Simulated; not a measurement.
# ThIn in the CuAu-type structure

Computed with an electronic-structure code (plane waves, PAW, 420 eV cutoff): LDA, scalar-relativistic, no spin polarisation, Γ-centred 10×10×8 mesh, 0.05 eV Gaussian smearing; PAW files: the program's generated set soft_2.

Space group P4/mmm (No. 123). a = 3.409 Å, b = 3.409 Å, c = 4.575 Å, α = 90.00°, β = 90.00°, γ = 90.00°
```
atom  site  symmetry       x       y       z
  Th    1a     4/mmm  0.0000  0.0000  0.0000
  In    1d     4/mmm  0.5000  0.5000  0.5000
```

The start was a prototype's sites filled with these elements. The Crystallography Open Database lists the compound in space group Pbcm, so this is a trial structure.

The cell is relaxed to zero pressure at this level.

The run used a cell of 2 atoms; the mesh refers to it.

* Volume: 26.59 Å³/atom
* f electrons (orthogonalised atomic orbitals): Th 0.50
* Formation energy from the elements (0 K, uncorrected): -0.33 eV/atom
* Bulk modulus (Birch–Murnaghan): 82 GPa
* Pressure derivative B0′: 4.0

**Question.** Estimate the band gap at this level of theory (LDA).

**Answer.** zero (metallic).

With 25 valence electrons in the calculation's cell and no magnetic order, the bands, two electrons each, can't all be full or empty: band theory demands a metal. (Only strong correlation, outside this picture, could make a Mott insulator of it.)

No spin–orbit coupling, a notable omission for heavy elements.

Wall-clock times with 2 atoms in the input, where recorded: LDA fixed-volume relaxation (4 runs), 6.1 to 9.1 s each; LDA single point, 11 s. They ran on 4 threads (processor not recorded). Each time covers all that its run computed. The program was a development build.
